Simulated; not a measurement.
MgI$_{2}$ (CdI2 type, P-3m1) is relaxed with DFT-r²SCAN with PAW potentials. What lattice parameters of the conventional cell result?

a = 4.186 Å, c = 7.175 Å.

Give the free coordinates with the occupied sites.

In one choice of origin and axes:

| atom | site | symmetry | x | y | z |
|---|---|---|---|---|---|
| Mg | 1a | -3m. | 0.0000 | 0.0000 | 0.0000 |
| I | 2d | 3m. | 0.3333 | 0.6667 | 0.2322 |

Is it a metal or does it have a gap at this level?

A gap of 4.23 eV, indirect.

The r²SCAN relaxation kept the symmetry of its start. A crystal of weakly bound layers computed without a dispersion correction: the cell and the soft elastic constants depend strongly on that. Spin–orbit coupling is left out wherever it is not named.

Potentials: the later of the program's two PAW sets.
